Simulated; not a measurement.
Here is the system:

GaN:
```
CELL_PARAMETERS angstrom
      3.17486     0.00000     0.00000
     -1.58743     2.74951     0.00000
      0.00000     0.00000     7.52337
ATOMIC_POSITIONS crystal
  Ga 0.66667 0.33333 0.25000
  Ga 0.33333 0.66667 0.75000
  N  0.00000 0.00000 0.75000
  N  0.00000 0.00000 0.25000
```

This is the r²SCAN+D4-relaxed structure.

Problem. All from the unnamed program at the r²SCAN+D4 level (PAW), unless another level is named. Give the Born charges (a third of the trace).

Solution. Ga +2.37, N -2.37 e.

Problem. What about the Bader charges?

Solution. Ga +1.61, N -1.61 e.

Problem. Predict the electronic dielectric constant ε∞ (DFPT).

Solution. 5.17 (xx = yy), 3.01 (zz).

Space group P6_3/mmc. The first step of the workflow began from a Materials Project structure, measured or hypothetical; the Crystallography Open Database copy checked does not list it. It is not the phase usual at ambient conditions (space group No. 186, 216). The cell was relaxed with r²SCAN+D4 under the symmetry of its start; of distortions, only those at the zone centre were tested, and some modes there are weakly imaginary. Spin–orbit coupling is left out wherever it is not named.

Potentials: the later of the program's two PAW sets.
